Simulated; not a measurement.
**Putting K into YCl**

Computed with an electronic-structure code, DFT PBE+D3(BJ), scalar-relativistic, plane waves, PAW.

Cutoff 420 eV; k points 12×12×12 on the computed 4-atom cell (Γ-centred); Gaussian smearing, width 0.10 eV; no spin polarisation for the host; each changed cell takes a mesh and smearing chosen by its own gap and starts from the host's moments or customary ones, or runs without spin. Cells and atoms are relaxed to the nearest stationary point that keeps the symmetry of their start (forces under 0.02 to 0.04 eV/Å, stress under 0.1 to 0.2 GPa); energies are at zero smearing, without zero-point or thermal terms.

Relaxed host (gap on the mesh 0 eV):

```
Y Cl
1.0
     1.84496    1.06519    9.31054
    -1.84496    1.06519    9.31054
     0.00000   -2.13037    9.31054
Y Cl
2 2
Direct
  0.21723 0.21723 0.21723
  0.78277 0.78277 0.78277
  0.38655 0.38655 0.38655
  0.61345 0.61345 0.61345
```

Cases: (1) 1 K in a 1×1×1 repeat of the cell, at (0.000 0.000 0.000) in fractions of that repeat, 2.60 Å from the nearest atom of the relaxed host; (2) 1 K in a 1×1×1 repeat of the cell, at (0.917 0.157 0.917) in fractions of that repeat, 2.14 Å from the nearest atom of the relaxed host.

The table gives the energy per K taken from K metal (negative: uptake is favourable), the mean voltage, the swelling and the final surroundings.

```json
{"case": "1", "formula": "KY2Cl2", "energy per K (eV)": "-0.75", "mean voltage (V)": "0.75", "ΔV (%)": "+21.4", "principal strains (%)": "+16.1 +2.2 +2.2", "nearest host atoms of the first K": "6 (Cl) from 3.01 Å", "gap (eV)": "0"}
{"case": "2", "formula": "KY2Cl2", "energy per K (eV)": "-0.75", "mean voltage (V)": "0.75", "ΔV (%)": "+21.4", "principal strains (%)": "+16.0 +2.4 +2.2", "nearest host atoms of the first K": "6 (Cl) from 3.01 Å", "gap (eV)": "0"}
```

Each ion keeps what symmetry its start has, so a lower place off a symmetric site can be missed, above all for H.

Voltages count 1 electron per K and hold for the ions inside the host, not for its break-up into other phases.

Relaxed structure of case 2, the lowest per ion:

```yaml
crystal:
  lattice:
    - [1.89397, 1.08740, 10.80206]
    - [-1.87869, 1.08466, 10.80000]
    - [0.00527, -2.18392, 10.80206]
  atoms:
    - { symbol: Y, position: [0.15716, 0.20473, 0.15716] }
    - { symbol: Y, position: [0.74339, 0.79078, 0.74339] }
    - { symbol: Cl, position: [0.34756, 0.39524, 0.34756] }
    - { symbol: Cl, position: [0.55240, 0.60145, 0.55240] }
    - { symbol: K, position: [0.94975, 0.99880, 0.94975] }
```

Spin polarisation was left out, and a magnetic state may lie lower.

Cost: 3 runs of about 12 core-minutes in all, on Arm Neoverse V1 (shared hosts).